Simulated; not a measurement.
Data:

PbSe (rock salt, Fm-3m), a = b = c = 6.1705 Å, α = β = γ = 90.00°; the cell used has 2 atoms.

This is the HSE06-relaxed structure.

Task: All from the unnamed program at the HSE06 level (PAW), unless another level is named. Give the band gap.

Result: 0.78 eV (direct).

Task: What about the valence-band maximum?

Result: at L.

Symmetry was held in the HSE06 relaxation. The hybrid was solved on a coarse mesh, the path and, where they were found, the r²SCAN edge points; its band edges are the extreme levels among these. Scalar-relativistic: spin–orbit coupling is off unless named, which matters more the heavier the elements.

Potentials: the later of the program's two PAW sets.
